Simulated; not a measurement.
Input:

Input:
```yaml
crystal:
  lattice:
    - [2.4516476292, 0.0, 0.0]
    - [-1.2258238146, 2.123189128, 0.0]
    - [0.0, 0.0, 3.9651106546]
  atoms:
    - { symbol: Mn, position: [0.3333333333, 0.6666666667, 0.25] }
    - { symbol: Mn, position: [0.6666666667, 0.3333333333, 0.75] }
kpoints:
  mp_grid: { grid: [19, 19, 10] }
  band_path:
    path:
      - [[0.0, 0.0, 0.0], [0.5, 0.0, 0.0], [0.3333333333, 0.3333333333, 0.0], [0.0, 0.0, 0.0], [0.0, 0.0, 0.5], [0.5, 0.0, 0.5], [0.3333333333, 0.3333333333, 0.5], [0.0, 0.0, 0.5]]  # Γ-M-K-Γ-A-L-H-A
      - [[0.5, 0.0, 0.5], [0.5, 0.0, 0.0]]  # L-M
      - [[0.3333333333, 0.3333333333, 0.5], [0.3333333333, 0.3333333333, 0.0]]  # H-K
    npoints: 12
basis: { xc_grid: 2 }
hamiltonian:
  xc: pbesol
  pseudopotentials: { kind: paw }
scf:
  n_extra_bands: 8
  convergence: { dr2_threshold: 0.0000000001 }
  occupations: { method: gaussian, width: 0.1 }
checkpoint: { write: metal.run }
output:
  forces: true
  stress: true
  eigenvalues: true
  cutoff_correction: 700 eV
  dos:
    e_range: [-15.0, 12.0]
    de: 0.05
    nscf_kmesh: { grid: [29, 29, 16] }
    projected: { site_lists: { cell: [Mn] } }
```

Output (shortened):

```
Pseudopotential: Mn, paw, valence charge 15
Functional definition: PBEsol
Crystal: 2 atoms, lattice volume = 20.640 Å³
Basis set: ecut = 420 eV, 391 PW (Γ), exchange–correlation on 36×36×54 points (8 copies of the dense FFT grid, shifted against one another)
Bands: 23, of which v1, the nominal top of the filled ones, is band 15 counted from 1 (14 counted from 0)
Symmetry: 24 space group operations
Space group: P63/mmc (ITA 194), of the structure as read, at distance tolerance 2.7e-5 Å
k-points: 240 of 3610
SCF iter   1: F=—  HF=-7737.552617 eV  |F-HF|=—  |Δ(HF+E_count)|=         —  Δρ=1.53e-2  dr2=2.57e-2  ethr=1.77e-3  ⟨swp⟩=4.5  Hψ=19833  notcnv=0
preconditioner: auto → none
SCF iter   2: F=—  HF=-7737.547834 eV  |F-HF|=—  |Δ(HF+E_count)|=   4.78e-3  Δρ=6.54e-3  dr2=4.74e-3  ethr=8.55e-5  ⟨swp⟩=2.1  Hψ=9322  notcnv=0  defer=581
SCF iter   3: F=—  HF=-7737.546924 eV  |F-HF|=—  |Δ(HF+E_count)|=   9.10e-4  Δρ=5.62e-4  dr2=2.49e-5  ethr=1.58e-5  ⟨swp⟩=2.0  Hψ=6664  notcnv=0  defer=581
SCF iter   4: F=—  HF=-7737.546924 eV  |F-HF|=—  |Δ(HF+E_count)|=   3.10e-7  Δρ=1.26e-4  dr2=1.48e-6  ethr=8.29e-8  ⟨swp⟩=2.0  Hψ=8404  notcnv=0  defer=581
SCF iter   5: F=—  HF=-7737.546925 eV  |F-HF|=—  |Δ(HF+E_count)|=   1.51e-6  Δρ=4.59e-5  dr2=1.42e-7  ethr=4.93e-9  ⟨swp⟩=2.2  Hψ=6945  notcnv=0  defer=581
SCF iter   6: F=—  HF=-7737.546925 eV  |F-HF|=—  |Δ(HF+E_count)|=   5.73e-8  Δρ=8.92e-6  dr2=7.15e-9  ethr=4.72e-10  ⟨swp⟩=2.1  Hψ=8208  notcnv=0  defer=581
SCF iter   7: F=-7737.546925 eV  HF=-7737.546925 eV  |F-HF|=1.82e-12  |Δ(HF+E_count)|=   2.63e-9  Δρ=1.40e-7  dr2=8.86e-13  ethr=1.00e-12  ⟨swp⟩=6.9  Hψ=28052  notcnv=0
SCF 1 converged in 7 iterations: F = -7737.546925 eV  dr2 = 8.86e-13
NSCF: frozen V_eff on 111 k-points
NSCF: frozen V_eff on 765 k-points
SCF converged after 7 iterations
Free energy (F): -7737.546925 eV
Harris-Foulkes:  -7737.546925 eV  (|F-HF|=1.82e-12)
Internal energy: -7737.533519 eV  (E = F + TS)
E sigma→0 (E₀):  -7737.540222 eV
Entropy (-TS):   -0.013407 eV (-6.703 meV/atom)
Estimated correction to a cutoff of 700 eV: -0.002317 eV
Fermi energy:    21.003105 eV
--- Per-component energies (eV) ---
  E_band       = -288.772808
  E_kinetic    = 620.171086
  E_local      = -3038.400205  (includes V_loc(G=0)·N_el)
  E_nonlocal   = 474.762175
  E_hartree    = 1267.539557
  E_xc         = -231.543448
  E_vxc        = -297.926828  (∫ρ·V_xc dr)
  E_paw        = -2532.479921  (= ΣΔE_a)
  E_vpaw       = -582.458116  (= ΣTr[D̂ρ^β])
  E_aug_tail   = -0.000018  (compensation charges beyond the density's cutoff)
  E_ewald      = -4297.922045
  E_core_change = 0.339301  (= ΣΔE_core)
  E_smearing   = -0.013407  (= −TS)
  E_closure    = 0.000000  (closes the sum)
  Σ components = -7737.546925   (vs F -7737.546925, Δ=0.00e0)
  [band-id]    e_kinetic+e_local+e_nonlocal+2·e_hartree+e_vxc+e_vpaw+e_augmentation_tail = -288.772792   (vs E_band -288.772808, Δ=1.56e-5)
--- Forces (eV/Å), atoms counted from 1 ---
  atom   1  Mn     0.00000000     0.00000000     0.00000000
  atom   2  Mn     0.00000000     0.00000000     0.00000000
  max |Σ_I F_I| component: 2.31e-18 eV/Å
--- Stress (GPa, compression-positive) ---
       -0.009784       0.000000       0.000000
        0.000000      -0.009784       0.000000
        0.000000       0.000000      -0.007758
  P = ⅓ Tr σ = -0.0091 GPa (-0.091 kbar)
--- Band table (eV; the first three rows and the last of 240) ---
  k-point 0: bands = ["-57.9056", "-57.7114", "-27.1456", "-26.3736", "-26.3736", "-26.2529", "-26.2529", "-26.2418", "12.5876", "16.3439", "19.9877", "19.9998", "19.9998", "20.5086", "20.5086", "21.0617", "21.0617", "21.7662", "22.7387", "22.7387", …
  k-point 1: bands = ["-57.9009", "-57.7162", "-27.1242", "-26.3707", "-26.3707", "-26.2647", "-26.2559", "-26.2559", "12.6993", "16.3341", "19.9431", "19.9594", "19.9594", "20.4640", "20.4640", "21.1592", "21.1592", "21.4543", "22.7356", "22.7356", …
  k-point 2: bands = ["-57.8872", "-57.7302", "-27.0619", "-26.3622", "-26.3622", "-26.3308", "-26.2645", "-26.2645", "13.0275", "16.2744", "19.8187", "19.8839", "19.8839", "20.3456", "20.3456", "20.7318", "21.3998", "21.3998", "22.7129", "22.7129", …
  k-point 239: bands = ["-57.6748", "-57.6748", "-26.9592", "-26.9592", "-26.7575", "-26.7575", "-26.3998", "-26.3998", "17.8738", "17.8738", "18.3076", "18.3076", "19.3273", "19.3273", "21.0446", "21.0446", "22.8230", "22.8230", "28.7499", "28.7499", …
```

Cost: about 24 core-seconds (a rough figure) on shared cores.

Space group P6_3/mmc (hcp (Mg type)). The cell is a constructed one: a structure type filled with these elements; the Crystallography Open Database copy checked does not list it. It is not the phase usual at ambient conditions (space group No. 217). Symmetry was held in the PBEsol relaxation; its stability against distortions is not shown here. The run is not spin-polarised.

Potentials: the later of the program's two PAW sets.

The program is a plane-wave DFT code.
